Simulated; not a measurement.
BaTiO$_{3}$:
```
BaTiO3
1.0
    0.00000     2.89085    -2.91620
    0.00000     2.89085     2.91620
    3.97187     0.00000     0.00000
Ba Ti O
1 1 3
Direct
  0.98709   0.01291   0.00000
  0.47086   0.52914   0.50000
  0.51143   0.48857   0.00000
  0.02231   0.49456   0.50000
  0.50544   0.97769   0.50000
```

Relaxed with PBE. Special points in fractions of this cell's reciprocal vectors: Γ (0.000, 0.000, 0.000); Y (-0.500, 0.500, 0.000); C0 (-0.496, 0.504, 0.000); Σ0 (0.496, 0.496, 0.000); Z (0.000, 0.000, 0.500); A0 (0.496, 0.496, 0.500); E0 (-0.496, 0.504, 0.500); T (-0.500, 0.500, 0.500); S (0.000, 0.500, 0.000); R (0.000, 0.500, 0.500).

Task: List the band energies nearest the valence-band maximum at these points for plane-wave PAW PBE.

Result: In eV from the valence-band maximum; about four levels below and three above (degenerate sets whole), none deeper than 8.9 eV; points with the same levels are listed once.

```
k                     below           above
--  -----------------------  --------------
Γ   -1.13 -0.68 -0.60 -0.51  2.39 2.72 2.74
Y   -1.57 -0.96 -0.84 -0.31  3.73 3.83 4.01
Z   -1.62 -1.43 -1.30 -1.16  2.80 3.66 3.93
A0   -2.33 -0.27 -0.04 0.00  4.18 4.23 4.40
S   -1.73 -1.62 -1.02 -0.79  2.63 3.75 3.75
R   -1.68 -0.96 -0.90 -0.05  3.79 3.82 4.14
```

Space group Amm2. This is a known low-temperature phase of the composition, computed here at zero pressure and temperature. The PBE relaxation kept the symmetry of its start; whether a distortion lowers the energy is not shown. No spin polarisation was allowed. Scalar-relativistic: spin–orbit coupling is off unless named, which matters more the heavier the elements.

Potentials: the later of the program's two PAW sets.
